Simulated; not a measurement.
All numbers below come from DFT PBEsol, scalar-relativistic, plane waves, PAW.

Settings: cutoff 420 eV, Γ-centred mesh 14×14×14 on the computed 4-atom cell, Gaussian smearing of 0.10 eV; no spin polarisation.

```yaml
crystal:
  lattice:
    - [-1.93357, 1.93357, 3.66934]
    - [1.93357, -1.93357, 3.66934]
    - [1.93357, 1.93357, -3.66934]
  atoms:
    - { symbol: Si, position: [0.00000, 0.09697, 0.09697] }
    - { symbol: Rh, position: [0.75000, 0.25000, 0.50000] }
    - { symbol: Rh, position: [0.25000, 0.75000, 0.50000] }
    - { symbol: Rh, position: [0.50000, 0.50000, 0.00000] }
```

Q: Is this geometry at equilibrium? Which atom feels the largest force?

A: It isn't. Atom 1 (Si) feels (-1.23, 0.00, 0.00) eV/Å, 1.230 eV/Å in size.

Q: Give all forces and the stress.

A:
```json
{"atom": "Si1", "Fx": "-1.230", "Fy": "0.000", "Fz": "0.000"}
{"atom": "Rh2", "Fx": "0.305", "Fy": "0.000", "Fz": "-0.413"}
{"atom": "Rh3", "Fx": "0.305", "Fy": "0.000", "Fz": "0.413"}
{"atom": "Rh4", "Fx": "0.620", "Fy": "0.000", "Fz": "0.000"}
```
Stress (GPa, compression positive):
```
-4.08  0.00  0.00
 0.00 -7.50  0.00
 0.00  0.00 -4.72
```

The PBEsol single point behind this (4 atoms in its input) took 55 s of wall time on one thread (processor not recorded). The program was a development build.
